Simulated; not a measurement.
# What settings do to one calculation: H started at a second open point in cubic perovskite SrTiO3, 11 atoms, charge +1

unnamed code (PAW, plane waves), atoms fixed. The base input:

```yaml
crystal:
  lattice:
    - [7.782821, 0.000000, 0.000000]
    - [0.000000, 3.891410, 0.000000]
    - [0.000000, 0.000000, 3.891410]
  atoms:
    - { symbol: Sr, position: [0.004696, 0.013135, 0.009926] }
    - { symbol: Sr, position: [0.498824, 0.993371, 0.993483] }
    - { symbol: Ti, position: [0.243334, 0.499746, 0.493973] }
    - { symbol: Ti, position: [0.747777, 0.496474, 0.511120] }
    - { symbol: O, position: [0.252993, 0.483595, 0.989631] }
    - { symbol: O, position: [0.748745, 0.498130, 0.987638] }
    - { symbol: O, position: [0.997596, 0.502683, 0.508043] }
    - { symbol: O, position: [0.497820, 0.498937, 0.522714] }
    - { symbol: O, position: [0.250558, 0.003108, 0.496147] }
    - { symbol: O, position: [0.753864, 0.992498, 0.510856] }
    - { symbol: H, position: [0.242010, 0.994467, 0.995830] }
  symmetry: { detect: false }
kpoints:
  mp_grid: { grid: [1, 1, 1], shift: [0.25, 0.25, 0.25] }
hamiltonian:
  xc: pbesol
total_charge: 1
scf:
  occupations: { method: fermi_dirac, width: 0.01 }
output:
  forces: true
  eigenvalues: true
  populations: true
  charged_corrections: { epsilon: 300 }
```

Command:

```sh
dft run in.yaml --threads 2 --pin off --max-ram 20900MiB --runs-dir r --events-out ev --progress --plain
```

It converged in 15 iterations and 1.2 s of wall time on 2 threads of an EPYC 7R13 processor, on a host shared with other runs; peak host memory 0.55 GiB; largest force component 4.63 eV/Å. The cutoff was the default, 420 eV. The base isn't a converged reference: it has few k points, and its atoms are unrelaxed. Each run below changes the keys shown and caps the iterations.

```csv
run,changed,ending,iterations,free energy less the base (meV per atom),rms change of forces (eV/Å),change of pressure (GPa),"wall time (s, shared host)"
1,"xc revpbe, mixing beta 0.01, max_iter 60, total_charge -1",converged,14,other zero,1.785,–,1 CPU
2,"n_extra_bands 60, max_iter 80",converged,18,0.0,0.000,–,1.3 CPU
3,"width 1.0 eV, max_iter 50",converged,10,-405.2,0.930,–,1 CPU
4,"mixing beta 0.2, max_iter 70",converged,17,0.0,0.000,–,1.3 CPU
5,"ecutrho_ratio 1, max_iter 90, total_charge 7",converged,22,other zero,0.921,–,1.1 CPU
6,"dr2_threshold 1e-05, xc_grid 2 (2 is the default), mixing algorithm broyden, max_iter 80",converged,11,0.0,0.001,–,1 CPU
7,"xc_grid 3 (2 is the default), mixing algorithm linear, max_iter 70, k points a 2×2×1 mesh centred on Γ",refused,–,–,–,–,–
8,"max_iter 100, k points a 2×2×1 mesh centred on Γ",converged,15,678.5,1.880,–,6.4 GPU
9,"ecutrho_ratio 6, max_iter 60",converged,15,0.0,0.000,–,1.3 CPU
10,"max_iter 90, k points the single k point (½, ½, ½)",converged,16,-691.6,0.795,–,0.9 CPU
```

«Other zero»: another functional, charge or dispersion term moves the zero of energy, so the difference says nothing of accuracy.

Q: Which changes leave the result alone, and which of the same physical model moves the forces most?

A: The forces move by under 0.002 eV/Å in runs 2, 4, 6, 9. Run 8 (max_iter 100, k points a 2×2×1 mesh centred on Γ) moves them most among the runs with the same functional, charge and dispersion term, by 1.880 eV/Å.

Q: Why did some runs give no result?

A: - run 7: YAML parse error: error: line 27 column 24: unknown variant `linear`, expected one of auto, anderson, broyden, msr1
